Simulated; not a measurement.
A starting guess for NiC:

```
CELL_PARAMETERS angstrom
      0.00000     2.00000     2.00000
      2.00000     0.00000     2.00000
      2.00000     2.00000     0.00000
ATOMIC_POSITIONS crystal
  Ni 0.00000 0.00000 0.00000
  C  0.50000 0.50000 0.50000
```

Spin-polarised; directions of the starting spins, atom by atom: ↑ 0.

### Question
What pressure does PBE (plane waves, PAW) find here?

### Answer
15.2 GPa.

### Question
Cell and atoms are relaxed under the start's symmetry. What changes?

### Answer
The volume grows by 5.4 % and the energy changes by -20 meV/atom; space group Fm-3m. Structure at the end of this first relaxation, on a coarse k-mesh:
```
CELL_PARAMETERS angstrom
      0.00000     2.03531     2.03531
      2.03531     0.00000     2.03531
      2.03531     2.03531     0.00000
ATOMIC_POSITIONS crystal
  Ni 0.00000 0.00000 0.00000
  C  0.50000 0.50000 0.50000
```

The start of the workflow was typed in or built on a structure type; neither database checked (COD, Materials Project) lists it. Its standing as an ambient phase is unchecked. Symmetry was held in the PBE relaxation; its stability against distortions is not shown here. The workflow began spin-polarised and lost its moments. Its formation energy is positive at this level, so the cell may be metastable or incomplete.

Potentials: the earlier of the program's two PAW sets.
